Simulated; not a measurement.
Consider the following.

KMgH₃ (cubic perovskite, Pm-3m), a = b = c = 3.976 Å, α = β = γ = 90.00°.

This is the PBEsol-relaxed structure.

**Question.** All from PBEsol in a plane-wave PAW code, unless another level is named. Predict the band gap.

**Answer.** 2.36 eV (indirect).

**Question.** Next, the formation energy from the elements (no fitted shifts)?

**Answer.** -0.29 eV/atom.

**Question.** What about the smallest direct gap on the standard path?

**Answer.** 4.55 eV.

**Question.** What about the valence-band maximum?

**Answer.** at X.

**Question.** Give the weight of the valence-edge state by species (Voronoi cells).

**Answer.** H 94 %, Mg 4 %.

The workflow started from a Materials Project entry (that database holds measured and hypothetical structures alike); the Crystallography Open Database files this formula in space group No. 221, but the cells were not matched. Its standing as an ambient phase is unchecked. Symmetry was held in the PBEsol relaxation; whether a distortion lowers the energy is not shown. The references are the lowest solids computed at this level, not always the standard phases (solids in place of the gases).

Potentials: the later of the program's two PAW sets.
